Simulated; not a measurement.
ZrSe2 (CdI2 type)

```
ZrSe2
1.0
    3.78852     0.00000     0.00000
   -1.89426     3.28095     0.00000
    0.00000     0.00000     6.18210
Zr Se
1 2
Direct
  0.00000   0.00000   0.00000
  0.33333   0.66667   0.25371
  0.66667   0.33333   0.74629
```

In this cell atom 1 (Zr, nearest neighbour Se at 2.692 Å; its periodic images, 3.8 Å or more away, move with it) is moved by s along Cartesian [111], unit vector (0.577, 0.577, 0.577); all other atoms and the cell stay fixed.

All values below come from r2SCAN+rVV10 (plane waves to 500 eV, PAW, scalar-relativistic). k mesh 8×8×5 (Γ-centred), Fermi-Dirac smearing 0.05 eV. E stands for the smeared free energy. ZrSe2 is run without spin polarisation. ZrSe2 was relaxed with its symmetry unable to fall. ΔE is measured from the undisplaced structure.

```csv
s (Å),ΔE (meV/cell)
-0.540,1282
-0.432,757
-0.324,withheld
-0.216,161
-0.108,38
0.000,0
0.108,38
0.216,161
0.324,withheld
0.432,757
0.540,1282
```

Fit an even polynomial form (powers 2, 4, 6) to the given rows and predict ΔE at s = 0.324.

Least squares on the 9 given rows: ΔE = (3209)·s² + (5377)·s⁴ + (-4468)·s⁶, in meV/cell with s in Å; root-mean-square residual 0.1 meV/cell. At 0.324 the fit gives 391 meV/cell; the calculation gives 392 meV/cell, so the interpolation is off by -1 (-0.3 %). The quadratic term alone would give 337 meV/cell.

(A displaced cell: forces are minus the slopes of the energy, force constants its curvatures, and phonons follow from these.)
